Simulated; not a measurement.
Phonons of a relaxed structure of Pt by density-functional perturbation theory (low response-accuracy setting, no LO–TO term) at Γ and zone-boundary points with q components 0 or ½ of the primitive reciprocal vectors. These are PBE (plane waves to 420 eV, PAW, scalar-relativistic) values and carry that method's errors. Γ-centred k-mesh 20×20×20, Fermi–Dirac smearing 0.05 eV. The values are rounded to 5 cm⁻¹; in metals and narrow-gap cells they move by 10 % and more with mesh and smearing.

```
CELL_PARAMETERS angstrom
      0.00000     1.98513     1.98513
      1.98513     0.00000     1.98513
      1.98513     1.98513     0.00000
ATOMIC_POSITIONS crystal
  Pt 0.00000 0.00000 0.00000
```

Space group Fm-3m (No. 225), fcc (Cu type).

| q | wavenumbers (cm⁻¹; i marks imaginary) |
|---|---|
| Γ | 0 (×3) |
| L (½, 0, 0) | 90 (×2), 185 |
| X (½, ½, 0) | 120 (×2), 180 |

Problem. What do these wavenumbers say about the structure?

Solution. No instability shows at these points (nothing beyond 15i cm⁻¹, the threshold used here). Other wavevectors were not sampled, so this does not prove stability.

No spin polarisation in the result.
